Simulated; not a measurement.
Trial inputs on Be$_{2}$Si

The reference input for the program (plane-wave DFT with PAW):

```yaml
crystal:
  lattice:
    - [0.0, 2.64, 2.64]
    - [2.64, 0.0, 2.64]
    - [2.64, 2.64, 0.0]
  atoms:
    - { symbol: Be, position: [0.75, 0.75, 0.75] }
    - { symbol: Be, position: [0.25, 0.25, 0.25] }
    - { symbol: Si, position: [0.0, 0.0, 0.0] }
basis:
  ecutwfc: 420
kpoints:
  mp_grid: { grid: [8, 8, 8] }
hamiltonian:
  xc: pbe
scf:
  occupations: { method: gaussian, width: 0.1 }
output:
  forces: true
  stress: true
  eigenvalues: true
```

Command:

```bash
dft run input.yaml --threads 1 --pin off --max-ram 1331MiB --backend cpu --events-out ev --progress --plain --runs-dir out
```

The run converges in 6 SCF iterations on 29 irreducible k-points: pressure 0.17 GPa, no gap.

These settings were drawn at random to show what each does; none of the numbers is a converged property of the crystal. Each trial's input is given as a difference from the reference's; energies are extrapolated to zero smearing where there is one, and pressure is positive in compression. Charged cells sit in a uniform background, and their pressures hang on that convention.

Question: Trial 1:

```diff
+total_charge: -1
 basis:
+  ecutrho_ratio: 4
 hamiltonian:
+  dispersion: d4
 scf:
-  occupations: { method: gaussian, width: 0.1 }
+  occupations: { method: methfessel_paxton, width: 0.015 }
```

How does this run end?

Answer: The run converges in 6 SCF iterations on 29 irreducible k-points: pressure 54.05 GPa (with the neutralising background of the charged cell), no gap.

Question: Trial 2:

```diff
 crystal:
   atoms:
-    - { symbol: Si, position: [0.0, 0.0, 0.0] }
+    - { symbol: Si, position: [0.0, 0.0, 0.0], spin: 1.0 }
 kpoints:
-  mp_grid: { grid: [8, 8, 8] }
+  mp_grid: { grid: [1, 1, 1] }
 scf:
+  lower_state_search: "off"
 output:
+  populations: true
+magnetization:
+  spin_polarized: true
```

How does this run end?

Answer: The run converges in 11 SCF iterations on 1 irreducible k-point: energy 5.82 eV per atom above the reference, pressure 46.62 GPa, gap on the sampled k-points 2.89 eV (the reference is a metal, so it comes from the sampling or the changed settings), cell moment 6.00 μB. It warns that the state wasn't tested for a lower one.

Wall time of the runs with 3 atoms in the input: PBE single point (2 runs), 1.3 to 1.8 s each; PBE+D4 single point, 2.7 s. They ran on one thread (processor not recorded). Each time covers all that its run computed. The program was a development build.
